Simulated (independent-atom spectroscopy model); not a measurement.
# Na₃CrCl₆: ion backscattering

Material: Na₃CrCl₆, density 2.323 g/cm³ (from a DFT-relaxed cell). Simulated ion backscattering from a thin film (Rutherford cross sections with L'Ecuyer screening, mean atomic weights, no energy loss or resonances); ideal resolution, and atoms about as light as the ion give no peak.

Conditions: 1.5 MeV ⁴He ions, scattering angle 170°.

| energy (keV) | assignment | relative intensity | kinematic factor | cross section (b/sr) |
| --- | --- | --- | --- | --- |
| 746 | Na | 20.2 | 0.4974 | 0.266 |
| 956 | Cl | 100.0 | 0.6375 | 0.657 |
| 1104 | Cr | 33.6 | 0.7362 | 1.33 |

Q: How do the shares of the listed intensity compare with the atomic fractions?

A: Cl: 65.0 % of the intensity, 60.0 % of the atoms; Cr: 21.8 % of the intensity, 10.0 % of the atoms; Na: 13.2 % of the intensity, 30.0 % of the atoms. The Rutherford cross section grows roughly as Z².
